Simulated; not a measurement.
LiIn in space group Fd-3m (No. 227; In on 8a, Li on 8b) is relaxed with PBEsol in a plane-wave PAW code. What lattice parameters of the conventional cell result?

a = 6.781 Å.

The workflow started from an entry of the Crystallography Open Database (COD). Its standing as an ambient phase is unchecked. The PBEsol relaxation kept the symmetry of its start; of distortions, only those at the zone centre were tested.

Potentials: the later of the program's two PAW sets.
